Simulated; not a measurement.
**AcPd₂, relaxed from a MoPt2-type start to space group I4/mmm (read at 0.02 Å)**

The computed numbers are results of PBEsol, scalar-relativistic (no spin polarisation) in a plane-wave PAW code at 600 eV, Γ-centred 12×12×12 mesh, 0.05 eV Gaussian smearing. The datasets are the program's generated set soft_2.

```
Ac Pd
1.0
    -1.87647    1.87646    4.63267
     1.87647   -1.87646    4.63267
     1.87647    1.87646   -4.63267
Ac Pd
1 2
Direct
  0.00000 0.00000 0.00000
  0.67444 0.67444 0.00000
  0.32556 0.32556 0.00000
```

The structure was built from a prototype; whether the compound forms in it isn't claimed.

Problem. Which orbitals carry the states at the Fermi level, and how many states are there?

Solution. Within 0.1 eV of it: Ac 6d 56 %, Pd 4d 26 %, Ac 5f 8 % (shares among the projected shells; no valence p shell of Ac is among them; no valence p shell of Pd is among them). The density of states at the Fermi level is about 2 states/eV per cell, averaged over 0.3 eV.

Density of states (tetrahedra, averaged over 0.4 eV; states/eV per cell of 3 atoms; energy in eV from the Fermi level; projections on Löwdin-orthogonalised atomic orbitals, summed over sites):

```
    E  total  Pd 4d  Ac 6d  Ac 5f  Ac 7s  Ac 6p
-5.65    0.0    0.0    0.0    0.0    0.0    0.0
-5.25    0.1    0.0    0.0    0.0    0.1    0.0
-4.85    0.2    0.0    0.0    0.0    0.2    0.0
-4.45    0.8    0.3    0.2    0.0    0.2    0.0
-4.05    4.6    3.0    1.1    0.1    0.3    0.0
-3.65    8.5    6.8    0.9    0.2    0.3    0.0
-3.25    9.2    8.0    0.7    0.2    0.2    0.1
-2.85    5.2    4.5    0.4    0.1    0.1    0.1
-2.45    7.5    6.7    0.4    0.1    0.2    0.1
-2.05   10.7    9.9    0.3    0.2    0.2    0.1
-1.65    4.7    4.4    0.1    0.1    0.1    0.0
-1.25    1.6    1.0    0.3    0.0    0.2    0.0
-0.85    1.9    0.7    0.7    0.0    0.2    0.1
-0.45    1.4    0.4    0.7    0.0    0.1    0.0
-0.05    1.9    0.4    0.9    0.1    0.1    0.0
 0.35    2.0    0.4    1.1    0.2    0.1    0.0
 0.75    0.9    0.1    0.5    0.1    0.1    0.0
 1.15    1.2    0.2    0.7    0.2    0.1    0.0
 1.55    1.8    0.3    1.1    0.2    0.0    0.0
 1.95    1.4    0.2    0.9    0.2    0.0    0.0
 2.35    2.0    0.2    1.1    0.4    0.1    0.0
 2.75    2.3    0.2    1.1    0.6    0.1    0.0
 3.15    2.4    0.2    1.3    0.5    0.1    0.0
 3.55    2.8    0.2    1.4    0.6    0.2    0.0
 3.95    2.7    0.2    1.1    0.9    0.1    0.0
 4.35    2.4    0.1    0.6    1.1    0.1    0.0
 4.75    3.3    0.1    0.5    2.0    0.1    0.0
 5.15    4.8    0.2    0.5    3.4    0.0    0.0
 5.55    4.0    0.1    0.3    3.2    0.0    0.0
 5.95    5.1    0.2    0.5    4.0    0.1    0.0
```

With 57 valence electrons in the calculation's cell and no magnetic order, the bands, two electrons each, can't all be full or empty: band theory demands a metal. (Only strong correlation, outside this picture, could make a Mott insulator of it.)

Scalar-relativistic only: spin–orbit splittings of the heavy atoms' levels are missing.

The PBEsol single point behind this (3 atoms in its input) took 80 s (wall time) on 4 threads (processor not recorded). The program was a development build.
